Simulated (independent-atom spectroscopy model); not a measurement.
ZnWF₆: ion backscattering

Material: ZnWF₆, density 5.694 g/cm³ (from a DFT-relaxed cell). Calculated for a thin film: kinematic factor at the mean atomic weight, Rutherford cross section in the laboratory frame with L'Ecuyer screening, area = atoms × cross section. Energy loss, isotope splitting and nuclear resonances are left out, resolution is ideal, and atoms about as light as the ion give no peak.

Conditions: 1.5 MeV ⁴He ions, scattering angle 150°.

| energy (keV) | assignment | relative intensity | kinematic factor | cross section (b/sr) |
| --- | --- | --- | --- | --- |
| 675 | F | 8.4 | 0.4498 | 0.198 |
| 1193 | Zn | 16.6 | 0.7955 | 2.35 |
| 1383 | W | 100.0 | 0.9219 | 14.2 |

Task: How do the shares of the listed intensity compare with the atomic fractions?

Result: W: 80.0 % of the intensity, 12.5 % of the atoms; Zn: 13.3 % of the intensity, 12.5 % of the atoms; F: 6.7 % of the intensity, 75.0 % of the atoms. The Rutherford cross section grows roughly as Z².
